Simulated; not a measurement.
A starting guess for Al:

```
CELL_PARAMETERS angstrom
      0.00000     2.02500     2.02500
      2.02500     0.00000     2.02500
      2.02500     2.02500     0.00000
ATOMIC_POSITIONS crystal
  Al 0.00000 0.00000 0.00000
```

**Question.** What pressure does DFT-PBE+D3(BJ) with PAW potentials find here?

**Answer.** -4.1 GPa.

**Question.** Cell and atoms are relaxed under the start's symmetry. What changes?

**Answer.** The volume shrinks by 5.2 % and the energy changes by -12 meV/atom; space group Fm-3m. Structure at the end of this first relaxation, on a 14×14×14 k-mesh:
```
CELL_PARAMETERS angstrom
      0.00000     1.98960     1.98960
      1.98960     0.00000     1.98960
      1.98960     1.98960     0.00000
ATOMIC_POSITIONS crystal
  Al 0.00000 0.00000 0.00000
```

The PBE+D3(BJ) relaxation kept the symmetry of its start. The pairwise dispersion correction was not fitted to metals.

Potentials: the later of the program's two PAW sets.
